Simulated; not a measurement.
Yb:
```cif
data_Yb
_chemical_formula_sum 'Yb1'
_space_group_name_H-M_alt 'P 1'
_space_group_IT_number 1
_cell_length_a 3.69286
_cell_length_b 3.69286
_cell_length_c 3.69286
_cell_angle_alpha 60.000
_cell_angle_beta 60.000
_cell_angle_gamma 60.000
loop_
_space_group_symop_operation_xyz
  'x, y, z'
loop_
_atom_site_label
_atom_site_type_symbol
_atom_site_fract_x
_atom_site_fract_y
_atom_site_fract_z
_atom_site_occupancy
Yb1 Yb 0.00000 0.00000 0.00000 1
```

Relaxed with PBE.

Which orbitals make up the states near the Fermi level in PBE (plane waves, PAW)?

Within 0.5 eV of the Fermi level: Yb 4f 91 %, Yb 5d 8 %. Projections are on Löwdin-orthogonalised atomic valence shells; empty p or d shells of many metals are not among them.

Tabulate the density of states.

States/eV per cell of 1 atom, in 0.25 eV bins, energy from the Fermi level.

```csv
E (eV),total,Yb 4f,Yb 5d,Yb 6s
-5.30,0.00,0.00,0.00,0.00
-5.05,0.05,0.00,0.00,0.05
-4.80,0.09,0.00,0.01,0.08
-4.55,0.12,0.00,0.02,0.10
-4.30,0.15,0.00,0.03,0.12
-4.05,0.18,0.00,0.04,0.13
-3.80,0.21,0.00,0.06,0.14
-3.55,0.24,0.00,0.08,0.14
-3.30,0.27,0.00,0.10,0.15
-3.05,0.30,0.00,0.13,0.16
-2.80,0.34,0.00,0.16,0.16
-2.55,0.38,0.00,0.20,0.16
-2.30,0.44,0.00,0.25,0.17
-2.05,0.52,0.00,0.33,0.17
-1.80,0.66,0.01,0.45,0.17
-1.55,0.68,0.01,0.49,0.15
-1.30,0.78,0.03,0.59,0.13
-1.05,0.85,0.07,0.64,0.11
-0.80,0.90,0.22,0.59,0.08
-0.55,11.16,10.43,0.65,0.05
-0.30,45.03,44.27,0.66,0.05
-0.05,0.77,0.28,0.46,0.01
0.20,2.06,0.19,1.72,0.03
0.45,2.05,0.14,1.67,0.05
0.70,1.31,0.07,1.11,0.05
0.95,1.47,0.06,1.30,0.06
1.20,1.80,0.05,1.57,0.07
1.45,1.85,0.05,1.50,0.14
1.70,1.36,0.03,1.07,0.13
1.95,0.97,0.01,0.87,0.06
2.20,0.83,0.01,0.77,0.04
2.45,0.74,0.01,0.70,0.02
2.70,0.75,0.00,0.72,0.01
2.95,1.31,0.00,1.27,0.02
3.20,1.58,0.01,1.52,0.04
3.45,1.66,0.01,1.55,0.07
3.70,1.79,0.01,1.63,0.08
3.95,1.12,0.00,0.96,0.09
4.20,1.02,0.00,0.87,0.08
4.45,0.93,0.00,0.80,0.06
4.70,0.83,0.00,0.71,0.05
```

Space group Fm-3m (fcc (Cu type)). Symmetry was held in the PBE relaxation. The workflow began spin-polarised and lost its moments. The 4f shell is in the valence. No Hubbard U is applied. Spin–orbit coupling is left out wherever it is not named.

Potentials: the later of the program's two PAW sets.
